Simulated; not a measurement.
## Formation energy of AcSb in the antiNiAs structure

Computed with an electronic-structure code (plane waves, PAW, 600 eV cutoff): PBEsol, scalar-relativistic, no spin polarisation, Γ-centred 8×8×4 mesh, 0.05 eV Gaussian smearing; PAW files: the program's generated set soft_2.

The structure was built from a prototype; whether the compound forms in it isn't claimed.

The structure is hexagonal, space group P6_3/mmc (No. 194). The conventional cell has a = 4.641 Å, b = 4.641 Å, c = 7.975 Å, α = 90.00°, β = 90.00°, γ = 120.00°. Ac (site symmetry -6m2) is surrounded by 6 Sb at 3.34 Å. Sb (site symmetry -3m) has 6 Ac at 3.34 Å as nearest neighbours. (Neighbours are counted to 15 % beyond the shortest distance.)

The elements were computed in their standard states with the same datasets, cutoff and functional (metals past bismuth relaxed, though not below 94.5 % of their measured volumes, the rest of the way estimated from pressure and bulk modulus). Total energies depend on the potentials used, so only differences within one code and one set of settings carry meaning.

Energy of the relaxed cell (4 atoms, smearing extrapolated to zero): -44537.370 eV. Elements, in eV/atom: Ac -15858.377, Sb -6408.087.

What is the formation energy?

[-44537.370 − (2 × -15858.377 + 2 × -6408.087)] / 4 = -1.11 eV/atom, or -107 kJ per mole of atoms.

The value is for 0 K, without zero-point energy. A negative value shows stability against the elements alone, not against other compounds or structures.

Formal charges Ac³⁺, Sb³⁻ balance and leave closed shells on every ion, yet the run finds no gap: the anions' valence bands overlap the cations' empty bands by 0.5 eV on the mesh. A better functional would shrink the overlap, but with one this large it would likely leave a semimetal or metal.

Scalar-relativistic only: spin–orbit splittings of the heavy atoms' levels are missing.

Wall-clock times with 4 atoms in the input, where recorded: PBEsol fixed-volume relaxation (4 runs), 22 to 29 s each; PBEsol single point, 49 s. They ran on 4 threads (processor not recorded). Launch command: `dft run input.yaml --threads 4 --pin off --max-ram 4096MiB --backend cpu --events-out ev --progress --plain --runs-dir out`. Each time covers all that its run computed. The program was a development build.
